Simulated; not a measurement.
FeS₂:
```cif
data_Fe4S8
_chemical_formula_sum 'Fe4 S8'
_space_group_name_H-M_alt 'Pa-3'
_space_group_IT_number 205
_space_group_name_Hall '-P 2ac 2ab 3'
_cell_length_a 5.40284
_cell_length_b 5.40284
_cell_length_c 5.40284
_cell_angle_alpha 90.000
_cell_angle_beta 90.000
_cell_angle_gamma 90.000
loop_
_atom_site_label
_atom_site_type_symbol
_atom_site_symmetry_multiplicity
_atom_site_Wyckoff_symbol
_atom_site_fract_x
_atom_site_fract_y
_atom_site_fract_z
_atom_site_occupancy
Fe1 Fe 4 a 0.00000 0.00000 0.00000 1
S1 S 8 c 0.38500 0.38500 0.38500 1
```

Relaxed with r²SCAN.

Problem. Which orbitals make up the states near the band edges in r²SCAN in a plane-wave PAW code?

Solution. Top 1 eV of the valence band: Fe 3d 86 %, S 3p 10 %. Bottom 1 eV of the conduction band: S 3p 44 %, Fe 3d 44 %, S 3s 6 %, outside the projected shells 6 %. Projections are on Löwdin-orthogonalised atomic valence shells; empty p or d shells of many metals are not among them.

Problem. Tabulate the density of states.

Solution. States/eV per cell of 12 atoms, in 0.25 eV bins, energy from the valence-band maximum.

```csv
E (eV),total,S 3p,Fe 3d,S 3s
-7.86,0.00,0.00,0.00,0.00
-7.61,0.96,0.84,0.05,0.01
-7.36,9.53,8.20,0.58,0.23
-7.11,5.43,4.54,0.42,0.21
-6.86,8.23,6.70,0.82,0.40
-6.61,4.76,3.74,0.47,0.27
-6.36,3.76,2.99,0.31,0.18
-6.11,6.59,5.19,0.60,0.36
-5.86,5.62,4.33,0.60,0.35
-5.61,3.32,2.51,0.43,0.23
-5.36,5.04,3.95,0.63,0.25
-5.11,7.34,5.55,1.23,0.32
-4.86,5.03,3.79,0.92,0.16
-4.61,3.22,2.43,0.57,0.09
-4.36,8.86,6.44,1.90,0.24
-4.11,9.93,7.23,2.14,0.30
-3.86,8.64,6.21,1.88,0.26
-3.61,5.02,3.28,1.46,0.06
-3.36,10.28,6.53,3.20,0.09
-3.11,11.78,7.54,3.65,0.13
-2.86,7.36,5.16,1.79,0.11
-2.61,11.69,8.56,2.51,0.22
-2.36,6.90,5.05,1.48,0.12
-2.11,5.99,4.57,1.10,0.10
-1.86,4.49,3.49,0.79,0.07
-1.61,0.23,0.18,0.04,0.00
-1.36,0.00,0.00,0.00,0.00
-1.11,0.34,0.06,0.26,0.00
-0.86,18.64,2.55,15.16,0.18
-0.61,24.20,2.34,20.83,0.20
-0.36,26.07,2.11,22.90,0.13
-0.11,26.75,2.38,23.37,0.07
0.14,0.00,0.00,0.00,0.00
0.39,0.00,0.00,0.00,0.00
0.64,0.00,0.00,0.00,0.00
0.89,0.01,0.00,0.00,0.00
1.14,0.18,0.13,0.02,0.01
1.39,0.48,0.30,0.11,0.02
1.64,1.38,0.64,0.57,0.08
1.89,5.63,1.65,3.28,0.44
2.14,14.58,3.96,8.92,1.13
2.39,10.40,3.49,5.76,0.66
2.64,10.54,4.18,5.30,0.54
2.89,9.48,4.25,4.34,0.38
3.14,7.22,3.84,2.66,0.35
3.39,13.19,8.03,3.93,0.53
3.64,11.90,7.38,3.55,0.32
3.89,7.73,4.87,2.25,0.19
4.14,2.98,1.88,0.92,0.05
4.39,0.30,0.17,0.11,0.00
4.64,0.00,0.00,0.00,0.00
4.89,0.00,0.00,0.00,0.00
5.14,0.00,0.00,0.00,0.00
5.39,0.00,0.00,0.00,0.00
5.64,0.00,0.00,0.00,0.00
```

The r²SCAN relaxation kept the symmetry of its start. The workflow began spin-polarised and lost its moments.

Potentials: the later of the program's two PAW sets.
